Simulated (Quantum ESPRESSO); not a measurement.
Field gradients of VBiO4 from PBE PAW (JTH datasets; density from pw.x of a modified build of Quantum ESPRESSO, gradients reconstructed from it by a script). The input of pw.x:

```
&CONTROL
  calculation = 'scf'
  prefix = 'x'
  pseudo_dir = './pseudo'
  outdir = './out'
  tprnfor = .true.
/
&SYSTEM
  ibrav = 0
  nat = 12
  ntyp = 3
  ecutwfc = 45
  ecutrho = 180
  occupations = 'fixed'
  nbnd = 56
/
&ELECTRONS
  conv_thr = 1e-11
/
ATOMIC_SPECIES
V 50.941 V.GGA_PBE-JTH.UPF
Bi 208.980 Bi.GGA_PBE-JTH.UPF
O 15.999 O.GGA_PBE-JTH.UPF
CELL_PARAMETERS angstrom
   -3.650755000000     3.650755000000     3.219040000000
    3.650755000000    -3.650755000000     3.219040000000
    3.650755000000     3.650755000000    -3.219040000000
ATOMIC_POSITIONS crystal
V      0.250000000000     0.750000000000     0.500000000000
V      0.500000000000     0.500000000000     0.000000000000
Bi     0.000000000000     0.000000000000     0.000000000000
Bi     0.750000000000     0.250000000000     0.500000000000
O      0.670720000000     0.489190000000     0.818470000000
O      0.239190000000     0.920720000000     0.318470000000
O      0.670720000000     0.852250000000     0.181530000000
O      0.602250000000     0.920720000000     0.681530000000
O      0.079280000000     0.397750000000     0.318470000000
O      0.510810000000     0.329280000000     0.181530000000
O      0.079280000000     0.760810000000     0.681530000000
O      0.147750000000     0.329280000000     0.818470000000
K_POINTS automatic
5 5 5 0 0 0
```
The cell comes from the Materials Project (a computed structure). It is VBiO4 in I4₁/amd; whether this form has been observed was not checked. Stability against distortions was not tested. The run has no spin polarisation.

Vzz is the sum of three terms, each taken along its main axis: the smooth valence density, the ions (nucleus and frozen core) with the augmentation charges of all other spheres, and the all-electron minus smooth density in the atom's own sphere. The split hangs on the datasets.  Cores are frozen. Against all-electron runs on small test molecules, this scheme's |Vzz| missed by −2 to +6 % on O. V, Bi had no test against all-electron runs. Spin–orbit coupling is left out, a limit on Bi.

```tsv
site	smooth valence density	ions and other spheres	own sphere	Vzz (a.u.)
V (atoms 1, 2)	-0.170	0.178	[?]	[?]
Bi (atoms 3, 4)	-0.088	0.090	[?]	[?]
O (atoms 5, 6, 7, 8, 9, 10, …)	0.278	-0.377	[?]	[?]
```

Problem. Some entries are withheld; supply them.

Solution. 
- V (atoms 1, 2), own sphere: -0.369
- V (atoms 1, 2), Vzz (a.u.): -0.360
- Bi (atoms 3, 4), own sphere: 0.870
- Bi (atoms 3, 4), Vzz (a.u.): 0.872
- O (atoms 5, 6, 7, 8, 9, 10, …), own sphere: -0.246
- O (atoms 5, 6, 7, 8, 9, 10, …), Vzz (a.u.): -0.345
